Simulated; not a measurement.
Fe3Si:
```yaml
crystal:
  lattice:
    - [0.00000, 2.80994, 2.80994]
    - [2.80994, 0.00000, 2.80994]
    - [2.80994, 2.80994, 0.00000]
  atoms:
    - { symbol: Fe, position: [0.75000, 0.75000, 0.75000] }
    - { symbol: Fe, position: [0.25000, 0.25000, 0.25000] }
    - { symbol: Fe, position: [0.50000, 0.50000, 0.50000] }
    - { symbol: Si, position: [0.00000, 0.00000, 0.00000] }
```

Relaxed with r²SCAN. The run started spin-polarised and ended ferromagnetic. Special points in fractions of this cell's reciprocal vectors: Γ (0.000, 0.000, 0.000); X (0.500, 0.000, 0.500); U (0.625, 0.250, 0.625); K (0.375, 0.375, 0.750); L (0.500, 0.500, 0.500); W (0.500, 0.250, 0.750).

Q: List the band energies nearest the Fermi level at these points for DFT-r²SCAN with PAW potentials.

A: In eV from the Fermi level; about four levels below and three above (degenerate sets whole), none deeper than 8.9 eV; points with the same levels are listed once.

| k | below | above |
|---|---|---|
| Γ ↑ | -1.56 -1.56 -1.56 -1.32 -1.32 | 3.93 3.93 3.93 |
| X ↑ | -1.36 -1.14 -1.14 -0.71 | 3.69 4.50 11.64 |
| U ↑ | -1.11 -1.02 -0.61 -0.23 | 4.00 6.83 9.03 |
| L ↑ | -1.98 -1.98 -1.49 -1.49 -1.03 | 3.29 3.29 3.97 |
| W ↑ | -1.55 -1.55 -0.76 -0.76 -0.76 | 6.35 6.74 7.46 7.46 |
| Γ ↓ | -2.86 -2.86 -1.68 -1.68 -1.68 | 0.93 0.93 0.93 |
| X ↓ | -1.57 -1.57 -1.03 -0.19 -0.19 | 0.72 0.99 1.52 |
| U ↓ | -1.31 -0.78 -0.68 -0.44 | 0.20 1.42 1.55 |
| L ↓ | -1.54 -1.54 -0.65 -0.18 -0.18 | 1.64 1.64 1.72 |
| W ↓ | -1.38 -0.66 -0.66 -0.65 | 0.30 1.35 1.35 |

Space group Fm-3m. The first step of the workflow began from a Materials Project structure, measured or hypothetical; the Crystallography Open Database files this formula in space group No. 225, but the cells were not matched. Its standing as an ambient phase is unchecked. Symmetry was held in the r²SCAN relaxation; whether a distortion lowers the energy is not shown. Spin order of the final state: ferromagnetic, the only order run, not a proven ground state. Other orbital occupations within this spin state were not tried.

Potentials: the later of the program's two PAW sets.
